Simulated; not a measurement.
A starting guess for Sn:

```
CELL_PARAMETERS angstrom
     -2.91590     2.91590     1.59095
      2.91590    -2.91590     1.59095
      2.91590     2.91590    -1.59095
ATOMIC_POSITIONS crystal
  Sn 0.75000 0.25000 0.50000
  Sn 0.00000 0.00000 0.00000
```

Task: What pressure does DFT-PBEsol with PAW potentials find here?

Result: -0.4 GPa.

Task: Cell and atoms are relaxed under the start's symmetry. What changes?

Result: The volume shrinks by 0.7 % and the energy changes by 0 meV/atom; space group I4_1/amd. Structure at the end of this first relaxation, on a 12×12×12 k-mesh:
```
CELL_PARAMETERS angstrom
     -2.91316     2.91316     1.58205
      2.91316    -2.91316     1.58205
      2.91316     2.91316    -1.58205
ATOMIC_POSITIONS crystal
  Sn 0.75000 0.25000 0.50000
  Sn 0.00000 0.00000 0.00000
```

The PBEsol relaxation kept the symmetry of its start. Scalar-relativistic: spin–orbit coupling is off unless named, which matters more the heavier the elements.

Potentials: the earlier of the program's two PAW sets. The files were generated under PBE; for other functionals the program regenerates the frozen cores, and for LDA and PBEsol the local potential too.
